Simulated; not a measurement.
Eu (bcc, W type)

```xyz
1
Lattice="-2.1904 2.1904 2.1904 2.1904 -2.1904 2.1904 2.1904 2.1904 -2.1904" Properties=species:S:1:pos:R:3 pbc="T T T"
Eu     0.0000     0.0000     0.0000
```

Grid over V/V₀ and (c/a)/(c/a)₀, subscript 0 meaning the relaxed cell; the conventional c axis lies along z; no internal relaxation.

The numbers are results of PBE (plane waves to 420 eV, PAW, scalar-relativistic), not measurements. k mesh 15×15×15 (Γ-centred), Fermi-Dirac smearing 0.05 eV. Stress and pressure are positive under compression. With partly filled bands, the response to shear is sensitive to the k mesh, so small differences along c/a are uncertain. Eu was relaxed with its symmetry unable to fall. Relaxed Eu ends ferromagnetic. The PAW data are the program's earlier set. The relaxed volume of Eu is well below the measured one. The magnetic order is the one the run started from; other orders were not tried. The f-shell state is unchecked: a lower one may exist.

At one point of the scan the stress tensor (GPa) is:

```
    0.5      0.0      0.0
    0.0      0.5      0.0
    0.0      0.0      0.9
```

Question: Which point is it?
A. V/V₀ = 0.920, (c/a)/(c/a)₀ = 0.940
B. V/V₀ = 0.960, (c/a)/(c/a)₀ = 0.940
C. V/V₀ = 1.000, (c/a)/(c/a)₀ = 0.880
D. V/V₀ = 1.000, (c/a)/(c/a)₀ = 1.060

Answer: B, V/V₀ = 0.960, (c/a)/(c/a)₀ = 0.940

(A scan under strain: stresses follow from slopes of the energy per volume, elastic moduli from its curvatures.)
